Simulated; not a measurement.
Relaxed MoP (WC type, space group P-6m2):

```
CELL_PARAMETERS angstrom
      6.48160     0.00000     0.00000
     -1.62040     2.80662     0.00000
      0.00000     0.00000     3.19537
ATOMIC_POSITIONS crystal
  Mo 0.00000 0.00000 0.00000
  Mo 0.50000 0.00000 0.00000
  P  0.33333 0.33333 0.50000
  P  0.83333 0.33333 0.50000
```

The atoms are displaced by Q × the pattern below (from a DFPT mode at M = (0.5, 0.0, 0.0), largest move 1; Q in Å), at fixed cell. (q is in reciprocal vectors of the primitive cell; the cell shown is doubled to hold the pattern.)

```json
[
 {"atom": "Mo1", "x": "0.035", "y": "0.020", "z": "0.000"},
 {"atom": "Mo2", "x": "-0.035", "y": "-0.020", "z": "0.000"},
 {"atom": "P3", "x": "-0.866", "y": "-0.500", "z": "0.000"},
 {"atom": "P4", "x": "0.866", "y": "0.500", "z": "0.000"}
]
```

These are PBE (plane waves to 420 eV, PAW, scalar-relativistic) values and carry that method's errors. k mesh 8×16×15 (Γ-centred), Fermi-Dirac smearing 0.05 eV. With partly filled bands, energies and forces of such displacements shift with the k mesh and the smearing. MoP is run without spin polarisation. MoP was relaxed with its symmetry unable to fall.

At one point of the scan the forces (eV/Å) are:

```csv
atom,Fx,Fy,Fz
Mo1,-0.778,-0.449,0.000
Mo2,0.148,0.085,0.000
P3,3.594,2.075,0.000
P4,-2.964,-1.711,0.000
```

**Question.** Which point is it?
(A) Q = 0.030 Å
(B) Q = 0.060 Å
(C) Q = 0.120 Å
(D) Q = 0.180 Å

**Answer.** D, Q = 0.180 Å

(For displaced atoms, the force is minus the slope of the energy, and its curvature is a force constant, which sets phonon frequencies.)
